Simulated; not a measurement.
La₂O₃ (La2O3 or Ni2Al3 type, P-3m1) under volume change, PBE in a plane-wave PAW code, shape and atoms relaxed at each volume.

| V (Å³/atom) | E − E(relaxed) (meV/atom) | P (GPa) | gap on the k-mesh (eV) |
|---|---|---|---|
| 15.145 | 53.0 | 12.17 | 3.93 |
| 15.644 | 22.4 | 7.54 | 3.91 |
| 16.143 | 5.3 | 3.52 | 3.89 |
| 16.643 | 0.0 | 0.00 | 3.86 |
| 17.142 | 4.8 | -3.05 | 3.84 |
| 17.641 | 18.5 | -5.67 | 3.80 |
| 18.140 | 39.8 | -7.94 | 3.73 |

### Question
What does a third-order Birch–Murnaghan fit give for V₀, B₀ and B′?

### Answer
V₀ = 16.64 Å³/atom, B₀ = 108 GPa, B′ = 3.7.

### Question
How does the gap respond to volume on average over the whole range of the table, and what does that slope give per GPa with B₀?

### Answer
dE_g/d ln V ≈ -1.1 eV, so dE_g/dP = −(dE_g/d ln V)/B₀ ≈ 9.8 meV/GPa (for the gap sampled on this mesh). This is an average: the gap changes faster with volume on expansion than on compression, so the slope right at equilibrium is smaller.

The cell was relaxed with PBE under the symmetry of its start. Spin–orbit coupling is left out wherever it is not named.

Potentials: the earlier of the program's two PAW sets.
